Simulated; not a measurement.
An input:

Input:
```yaml
crystal:
  lattice:
    - [3.0745942611, 0.0, 0.0]
    - [-1.5372971305, 2.6626767364, 0.0]
    - [0.0, 0.0, 4.28523]
  atoms:
    - { symbol: Zn, position: [0.0, 0.0, 0.0] }
    - { symbol: Zn, position: [0.0, 0.0, 0.5] }
    - { symbol: O, position: [0.3333333333, 0.6666666667, 0.25] }
    - { symbol: O, position: [0.6666666667, 0.3333333333, 0.75] }
kpoints:
  mp_grid: { grid: [9, 9, 6] }
hamiltonian:
  xc: r2scan
  pseudopotentials: { kind: paw }
scf:
  occupations: { method: gaussian, width: 0.05 }
relax:
  f_tol: 0.02
  max_steps: 150
  cell: {}
output: { eigenvalues: true }
```

### Question
How many symmetry operations and irreducible k-points will the run report?

### Answer
24 operations, 48 of 486 k-points.

### Question
With a cutoff of 500 eV, how many plane waves at Γ?

### Answer
915.

It took around 50 core-seconds (rough) on shared server cores.

Space group P6_3/mmc (NiAs type). The start of the workflow was typed in or built on a structure type; the Crystallography Open Database copy checked does not list it. It is not the phase usual at ambient conditions (space group No. 186). The cell was relaxed with r²SCAN under the symmetry of its start; its stability against distortions is not shown here.

Potentials: the later of the program's two PAW sets.

The program is a plane-wave DFT code.
